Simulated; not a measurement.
A starting guess for HfRh:

```xyz
2
Lattice="3.2270 0.0000 0.0000 0.0000 3.2270 0.0000 0.0000 0.0000 3.2270" Properties=species:S:1:pos:R:3 pbc="T T T"
Rh     1.6135     1.6135     1.6135
Hf     0.0000     0.0000     0.0000
```

**Question.** What pressure does PBEsol in a plane-wave PAW code find here?

**Answer.** 0.9 GPa.

**Question.** Cell and atoms are relaxed under the start's symmetry. What changes?

**Answer.** The volume grows by 0.5 % and the energy changes by 0 meV/atom; space group Pm-3m. Structure at the end of this first relaxation, on a coarse k-mesh:
```xyz
2
Lattice="3.2320 0.0000 0.0000 0.0000 3.2320 0.0000 0.0000 0.0000 3.2320" Properties=species:S:1:pos:R:3 pbc="T T T"
Rh     1.6160     1.6160     1.6160
Hf     0.0000     0.0000     0.0000
```

The workflow started from an entry of the Crystallography Open Database (COD). Its standing as an ambient phase is unchecked. Symmetry was held in the PBEsol relaxation; its stability against distortions is not shown here. The run is not spin-polarised. Spin–orbit coupling is left out wherever it is not named.

Potentials: the later of the program's two PAW sets.
